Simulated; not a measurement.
Si$_{2}$Ni:
```
Si2Ni
1.0
    2.84715     0.00000     0.00000
   -1.42357     2.46570     0.00000
    0.00000     0.00000     5.29187
Ni Si
1 2
Direct
  0.00000   0.00000   0.00000
  0.33333   0.66667   0.31554
  0.66667   0.33333   0.68446
```

Relaxed with PBEsol. Special points in fractions of this cell's reciprocal vectors: Γ (0.000, 0.000, 0.000); M (0.500, 0.000, 0.000); K (0.333, 0.333, 0.000); A (0.000, 0.000, 0.500); L (0.500, 0.000, 0.500); H (0.333, 0.333, 0.500).

Task: List the band energies nearest the Fermi level at these points for the unnamed program at the PBEsol level (PAW).

Result: In eV from the Fermi level; about four levels below and three above (degenerate sets whole), none deeper than 8.9 eV; points with the same levels are listed once.

```
k                          below                above
-  -----------------------------  -------------------
Γ        -2.75 -2.75 -2.32 -2.32       5.53 6.85 6.85
M        -2.87 -2.45 -2.04 -1.42       0.54 0.95 1.96
K        -2.85 -2.85 -1.74 -1.51  0.80 0.80 1.54 1.54
A        -2.75 -2.75 -2.33 -2.33       1.26 6.65 6.65
L        -3.23 -2.93 -1.42 -0.62       2.60 3.02 4.25
H  -2.69 -2.69 -0.85 -0.85 -0.61       5.31 5.31 5.81
```

Space group P-3m1. The start of the workflow was typed in or built on a structure type; neither database checked (COD, Materials Project) lists it. It is not the phase usual at ambient conditions (space group No. 225). Symmetry was held in the PBEsol relaxation; whether a distortion lowers the energy is not shown. The workflow began spin-polarised and lost its moments. The volume moved by -27 % from the start of the relaxation.

Potentials: the earlier of the program's two PAW sets. The files were generated under PBE; for other functionals the program regenerates the frozen cores, and for LDA and PBEsol the local potential too.
